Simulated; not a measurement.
SnPb2Se3 in 3 trial structures

SnPb2Se3 was placed in 3 structures, borrowed from other compounds or built from prototypes, and relaxed with PBEsol and then r2SCAN+rVV10 in a PAW code, symmetry kept. Energies are static, from a final single point; gaps are the least over its mesh and special points. No spin polarisation and no zero-point or thermal terms; whether a cell exists isn't addressed.

```tsv
start	ends in	volume (Å³/atom)	energy, r2SCAN+rVV10 (meV/atom)	gap, r2SCAN+rVV10 (eV)	shaken (PBEsol)
CaSm2S3 type (No. 164)	P-3m1	28.27	0	0.17	returns (6 atoms)
MnCd2Te3 type (No. 156)	P3m1	30.47	124	1.14	falls 29 meV
SrCu2O3 type (No. 65)	Cmmm	27.77	404	metal	undecided on its mesh
```
Energies count from the lowest cell; the last column tells what a randomly displaced small cell does when relaxed without symmetry, which tests only the distortions that fit it.

Of the symmetric cells the lowest is the one started from CaSm2S3 type (No. 164), which ends in P-3m1 (No. 164), 124 meV an atom below the next (MnCd2Te3 type (No. 156)). Other structures, not tried here, could lie lower.

The falls are PBEsol's, in meV an atom on the shaken cell's own mesh; a cell that falls isn't a minimum, and its place in the table may change once it distorts.

The cells in order of energy (the first three):
- CaSm2S3 type (No. 164): P-3m1, 28.27 Å³ an atom. Sn has 6 Se at 3.01 Å; Pb has 6 Se at 3.06–3.07 Å; Se has 3 Sn at 3.01 Å and 3 Pb at 3.07 Å; Se has 6 Pb at 3.06 Å.
- MnCd2Te3 type (No. 156): P3m1, 30.47 Å³ an atom. Around Sn lie 4 Se at 2.72–2.98 Å; around Pb lie 4 Se at 2.83–2.98 Å; around Pb lie 4 Se at 2.83–2.97 Å; around Se lie 4 Pb at 2.83–2.97 Å; around Se lie 1 Pb at 2.83 Å and 3 Sn at 2.98 Å; around Se lie 1 Sn at 2.72 Å and 3 Pb at 2.98 Å.
- SrCu2O3 type (No. 65): Cmmm, 27.77 Å³ an atom. Around Sn lie 8 Se at 3.00–3.38 Å; around Pb lie 4 Se at 2.93–3.12 Å; around Se lie 3 Pb at 2.98–3.12 Å and 2 Sn at 3.00 Å; around Se lie 2 Pb at 2.93 Å and 4 Sn at 3.38 Å.

The lowest symmetric cell:
```yaml
crystal:
  lattice:
    - [4.30490, 0.00000, 0.00000]
    - [-2.15245, 3.72815, 0.00000]
    - [0.00000, 0.00000, 10.56908]
  atoms:
    - { symbol: Sn, position: [0.00000, 0.00000, 0.00000] }
    - { symbol: Pb, position: [0.33333, 0.66667, 0.66956] }
    - { symbol: Pb, position: [0.66667, 0.33333, 0.33044] }
    - { symbol: Se, position: [0.33333, 0.66667, 0.15991] }
    - { symbol: Se, position: [0.66667, 0.33333, 0.84009] }
    - { symbol: Se, position: [0.00000, 0.00000, 0.50000] }
```

Spin-orbit coupling is left out; in compounds of Pb, Bi, Tl or Hg it can lower a gap by up to about 1 eV, split its edges or invert the bands.

Wall-clock times with 6 atoms in the input: r2SCAN+rVV10 single point (3 runs), 37 to 88 s each; r2SCAN+rVV10 relaxation (3 runs), 91 s to 3.6 min each; PBEsol relaxation (6 runs), 30 s to 18 min each. They ran on 2 threads of various Arm Neoverse processors. Launch command: `dft run input.yaml --threads 2 --pin off --max-ram 2211MiB --backend cpu --events-out ev --progress --plain --runs-dir out`. This isn't a like-for-like benchmark. The hosts were shared, and the program was a development build.
